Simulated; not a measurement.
Relaxation of Fe$_{2}$Co$_{3}$Rh$_{3}$

Computed with DFT PBEsol, scalar-relativistic, plane waves, PAW. (420 eV cutoff, 8×8×8 k-mesh, Gaussian smearing of 0.10 eV, collinear spin)

What was changed: 3 of 6 Co sites taken by Rh, cell and atoms relaxed.

Command:

```bash
dft run input.yaml --threads 1 --pin off --max-ram 2560MiB --backend cpu --events-out ev --progress --plain --runs-dir out
```

Input:

```yaml
crystal:
  lattice:
    - [-3.6171310245, 3.6171310245, 0.0]
    - [0.0, 3.6171310245, -3.6171310245]
    - [-3.6171310245, 0.0, -3.6171310245]
  atoms:
    - { symbol: Fe, position: [0.5, 0.5, 0.5], spin: 3.01 }
    - { symbol: Fe, position: [0.0, 1.0, 1.0], spin: 3.01 }
    - { symbol: Rh, position: [0.0, 0.5, 0.5], spin: 0.22 }
    - { symbol: Co, position: [0.5, 0.0, 0.0], spin: 1.78 }
    - { symbol: Co, position: [0.5, 0.5, 1.0], spin: 1.78 }
    - { symbol: Rh, position: [0.0, 0.0, 0.5], spin: 0.22 }
    - { symbol: Co, position: [0.0, 0.5, 1.0], spin: 1.78 }
    - { symbol: Rh, position: [0.5, 0.0, 0.5], spin: 0.22 }
basis:
  ecutwfc: 420
kpoints:
  mp_grid: { grid: [8, 8, 8] }
hamiltonian:
  xc: pbesol
scf:
  occupations: { method: gaussian, width: 0.1 }
output:
  forces: true
  stress: true
  eigenvalues: true
  populations: true
magnetization:
  spin_polarized: true
relax:
  adjacent_minimum: "off"
  f_tol: 0.015
  max_steps: 60
  cell: { stress_tol: 0.15 }
```

F is the free energy. Steps run on the plane waves of an earlier cell, but the last one, and at times one on the way, on a freshly chosen basis, so a repeated geometry can differ a little in energy.

Steps:

| step | F − F(1) (eV) | largest force component (eV/Å) | V (Å³/atom) | P (GPa) |
| --- | --- | --- | --- | --- |
| 1 | 0.0000 | 0.000 | 11.831 | 3.90 |
| 2 | -0.0207 | 0.000 | 11.998 | 0.52 |
| 3 | -0.0210 | 0.000 | 12.024 | 0.01 |
| 4 | -0.0224 | 0.000 | 12.024 | 0.03 |

Relaxed structure:

```cif
data_structure
_symmetry_space_group_name_H-M 'P 1'
_symmetry_Int_Tables_number 1
_cell_length_a 5.1550
_cell_length_b 5.1550
_cell_length_c 5.1312
_cell_angle_alpha 59.846
_cell_angle_beta 59.846
_cell_angle_gamma 60.000
_cell_volume 96.19
loop_
_atom_site_label
_atom_site_type_symbol
_atom_site_fract_x
_atom_site_fract_y
_atom_site_fract_z
_atom_site_occupancy
Fe1 Fe 0.50000 0.50000 0.50000 1
Fe2 Fe 0.00000 0.00000 0.00000 1
Rh1 Rh 0.00000 0.50000 0.50000 1
Co1 Co 0.50000 0.00000 0.00000 1
Co2 Co 0.50000 0.50000 0.00000 1
Rh2 Rh 0.00000 0.00000 0.50000 1
Co3 Co 0.00000 0.50000 0.00000 1
Rh3 Rh 0.50000 0.00000 0.50000 1
```

It takes space group R-3m (No. 166, trigonal). The conventional cell has a = 5.155 Å, b = 5.155 Å, c = 12.539 Å, α = 90.00°, β = 90.00°, γ = 120.00°. Fe (site symmetry -3m) is surrounded by 6 Co at 2.57 Å and 6 Rh at 2.58 Å. Fe (site symmetry -3m) is surrounded by 6 Rh at 2.57 Å and 6 Co at 2.58 Å. Rh (site symmetry 2/m) is surrounded by 4 Co at 2.57 Å and 4 Fe at 2.57 to 2.58 Å and 4 Rh at 2.58 Å. Co (site symmetry 2/m) has 4 Fe at 2.57 to 2.58 Å and 4 Rh at 2.57 Å and 4 Co at 2.58 Å as nearest neighbours.

The run converged. It took 5.2 min on 1 thread of AMD EPYC 7R43 64-Core Processor (Zen 3), with other jobs on the host, peak memory 1.1 GiB.